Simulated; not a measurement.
## Polymorphs and borrowed structures of CsTlO

CsTlO was placed in 6 structures, borrowed from other compounds or built from prototypes, and relaxed with PBEsol and then r2SCAN+rVV10 in a plane-wave code, symmetry kept. Energies are static, from a final single point; gaps are the least over its mesh and special points. All cells are spin-unpolarised, without nuclear motion, and some may be hypothetical.

```json
{"start": "LiBeP type (No. 129)", "ends in": "P4/nmm", "volume (Å³/atom)": "24.73", "energy, r2SCAN+rVV10 (meV/atom)": "189", "gap, r2SCAN+rVV10 (eV)": "0.72", "shaken (PBEsol)": "falls 293 meV"}
{"start": "CrClO type (No. 59)", "ends in": "Pmmn", "volume (Å³/atom)": "31.92", "energy, r2SCAN+rVV10 (meV/atom)": "0", "gap, r2SCAN+rVV10 (eV)": "0.89", "shaken (PBEsol)": "falls 101 meV"}
{"start": "NaBeAs type (No. 194)", "ends in": "P6_3/mmc", "volume (Å³/atom)": "27.82", "energy, r2SCAN+rVV10 (meV/atom)": "273", "gap, r2SCAN+rVV10 (eV)": "metal", "shaken (PBEsol)": "falls 222 meV"}
{"start": "YOF type (No. 166)", "ends in": "R-3m", "volume (Å³/atom)": "26.64", "energy, r2SCAN+rVV10 (meV/atom)": "23", "gap, r2SCAN+rVV10 (eV)": "1.25", "shaken (PBEsol)": "returns (6 atoms)"}
{"start": "CaClF type (No. 129)", "ends in": "P4/nmm", "volume (Å³/atom)": "26.50", "energy, r2SCAN+rVV10 (meV/atom)": "32", "gap, r2SCAN+rVV10 (eV)": "1.29", "shaken (PBEsol)": "falls 133 meV"}
{"start": "AlClO type (No. 59)", "ends in": "Pmmn", "volume (Å³/atom)": "31.93", "energy, r2SCAN+rVV10 (meV/atom)": "0", "gap, r2SCAN+rVV10 (eV)": "0.89", "shaken (PBEsol)": "falls 101 meV"}
```
Energies count from the lowest cell; the last column tells what a randomly displaced small cell does when relaxed without symmetry, which tests only the distortions that fit it.

Of the symmetric cells the lowest is the one started from CrClO type (No. 59), which ends in Pmmn (No. 59), 23 meV an atom below the next (YOF type (No. 166)). With PBEsol alone and the shaken cells counted, the lowest of the cells computed is the shaken one from LiBeP type (No. 129) (Cmcm), about 100 meV an atom below the lowest symmetric cell, that from CrClO type (No. 59). Other structures, not tried here, could lie lower.

The start from AlClO type (No. 59) relaxes into the same structure as CrClO type (No. 59). The cells shaken are PBEsol's, whose volumes can differ from those tabled by ten per cent. The falls are PBEsol's, in meV an atom on the shaken cell's own mesh; a cell that falls isn't a minimum, and its place in the table may change once it distorts.

The cells in order of energy (the first three):
- CrClO type (No. 59): Pmmn, 31.92 Å³ an atom. Around Cs lie 4 O at 2.88–3.05 Å; around Tl lie 1 O at 2.06 Å; around O lie 1 Tl at 2.06 Å and 4 Cs at 2.88–3.05 Å.
- YOF type (No. 166): R-3m, 26.64 Å³ an atom. Around Cs lie 3 O at 2.72 Å; around Tl lie 3 O at 2.63 Å; around O lie 3 Tl at 2.63 Å and 3 Cs at 2.72 Å.
- CaClF type (No. 129): P4/nmm, 26.50 Å³ an atom. Cs is surrounded by 4 O at 3.25 Å and 5 Tl at 3.40–3.45 Å; Tl is surrounded by 4 O at 2.52 Å and 5 Cs at 3.40–3.45 Å; O is surrounded by 4 Tl at 2.52 Å and 4 Cs at 3.25 Å.

The lowest symmetric cell:
```
Cs Tl O
1.0
     4.16116    0.00000    0.00000
     0.00000    5.95722    0.00000
     0.00000    0.00000    7.72667
Cs Tl O
2 2 2
Direct
  0.00000 0.00000 0.08564
  0.50000 0.50000 0.91436
  0.00000 0.50000 0.43801
  0.50000 0.00000 0.56199
  0.50000 0.00000 0.82869
  0.00000 0.50000 0.17131
```

Spin-orbit coupling is left out; in compounds of Pb, Bi, Tl or Hg it can lower a gap by up to about 1 eV, split its edges or invert the bands.

Wall time of the runs with 6 atoms in the input: r2SCAN+rVV10 single point (6 runs), 20 to 44 s each; r2SCAN+rVV10 relaxation (6 runs), 35 s to 2.9 min each; PBEsol relaxation (12 runs), 11 s to 4.8 min each. They ran on 2 threads of Arm Neoverse V1 or Arm Neoverse V2. Launch command: `dft run input.yaml --threads 2 --pin off --max-ram 2211MiB --backend cpu --events-out ev --progress --plain --runs-dir out`. Each time covers all that its run computed. The hosts were shared, so the times are rough. The program was a development build.
